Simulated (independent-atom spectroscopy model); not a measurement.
**X-ray reflectivity of AlAs / Al₂O₃**

Simulated: specular X-ray reflectivity by Parratt recursion with Névot-Croce roughness and Henke factors; no beam divergence or background; θ is the grazing angle of incidence, not 2θ. Photon energy 8047.8 eV; layers from the top.

| layer | density (g/cm³) | thickness (nm) | roughness of its top (nm) |
| --- | --- | --- | --- |
| AlAs | 3.31 | 7.31 | 0.78 |
| Al₂O₃ | 3.95 | substrate | 0.8 |

(θ (°), log₁₀ R): (0.100, -0.01), (0.150, -0.02), (0.200, -0.03), (0.250, -0.04), (0.300, -0.87), (0.350, -2.03), (0.400, -2.43), (0.450, -2.39), (0.500, -2.39), (0.550, -2.45), (0.600, -2.57), (0.650, -2.74), (0.700, -2.95), (0.750, -3.20), (0.800, -3.50), (0.850, -3.83), (0.900, -4.15), (0.950, -4.32), (1.000, -4.33), (1.050, -4.30), (1.100, -4.29), (1.150, -4.34), (1.200, -4.43), (1.250, -4.57), (1.300, -4.75), (1.350, -4.98), (1.400, -5.25), (1.450, -5.55), (1.500, -5.82), (1.550, -5.95), (1.600, -5.96), (1.650, -5.94), (1.700, -5.96), (1.750, -6.02), (1.800, -6.12), (1.850, -6.27), (1.900, -6.46), (1.950, -6.70), (2.000, -6.98), (2.050, -7.28)

The reflectivity stays below one half from 0.3° on. Away from its ends the grid shows 2 minima deeper than 0.02 in log₁₀ R, and log₁₀ R is -7.3 at 2.05°.
